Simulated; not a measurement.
## Run on ErB2Ir3

System: ErB$_{2}$Ir$_{3}$, a cell derived from the structure in space group 12 by a strain and random displacements, 12 atoms in the cell.

Input (lattice in Å, positions in fractions of it)
```yaml
crystal:
  lattice:
    - [0.17227, -0.029614, -6.239677]
    - [5.398335, 0.10963, -0.037201]
    - [2.604121, -4.625818, -0.042988]
  atoms:
    - { symbol: B, position: [0.580122, 0.562264, 0.170411] }
    - { symbol: B, position: [0.580257, 0.900054, 0.490967] }
    - { symbol: Ir, position: [0.843506, 0.735385, 0.318795] }
    - { symbol: Ir, position: [0.843541, 0.214577, 0.338837] }
    - { symbol: Ir, position: [0.84337, 0.731761, 0.840325] }
    - { symbol: Er, position: [0.58992, 0.250127, 0.806722] }
    - { symbol: B, position: [0.074224, 0.555656, 0.178444] }
    - { symbol: B, position: [0.082411, 0.888619, 0.479487] }
    - { symbol: Ir, position: [0.332511, 0.735122, 0.343475] }
    - { symbol: Ir, position: [0.333154, 0.216177, 0.347033] }
    - { symbol: Ir, position: [0.332068, 0.725941, 0.843235] }
    - { symbol: Er, position: [0.074047, 0.243117, 0.837957] }
kpoints:
  mp_grid: { grid: [2, 3, 3] }
hamiltonian:
  xc: r2scan
  pseudopotentials:
    kind: all_electron
    relativity: scalar
    datasets: crystal
    dataset_attempts: all
    nuclear_model: point
scf:
  occupations: { method: fermi_dirac, width: 0.15 }
  convergence: { dr2_threshold: "1e-9 eV" }
  max_iter: 300
output:
  forces: true
  stress: true
```

Level of theory: r²SCAN, plane waves, all-electron PAW datasets generated for the crystal, point nucleus.

Output, in brief

- Plane-wave cutoff used: 360 eV
- Pressure: 7.39 GPa
- Largest force: 2.106 eV/Å on Ir9
- Smearing term TS: 123.1 meV/atom
- Valence electrons: 158
- Irreducible k-points: 10
- CPU time: roughly 16 core-minutes on a shared host

```csv
atom,Fx (eV/Å),Fy (eV/Å),Fz (eV/Å)
B1,-0.467,0.272,-0.194
B2,-0.117,-0.432,-0.465
Ir3,0.334,-1.397,1.521
Ir4,1.264,0.414,0.765
Ir5,-0.860,1.363,0.642
Er6,-0.023,-0.567,0.482
B7,-0.732,0.450,-1.620
B8,0.939,-1.003,0.331
Ir9,-1.825,0.757,-0.730
Ir10,1.780,0.601,0.180
Ir11,0.119,-0.679,0.027
Er12,-0.413,0.221,-0.940
```

Stress tensor in GPa, compression positive:
```
 9.46 -8.04  5.64
-8.04  7.54 -1.39
 5.64 -1.39  5.18
```

The stress includes the program's correction for the finite plane-wave basis.

The k-mesh is coarse, so these values belong to this mesh and can lie far from the converged ones. The open f shell is treated without spin here, so this is a model state and not the ground state. With an open f shell the self-consistent state may not be the lowest one.
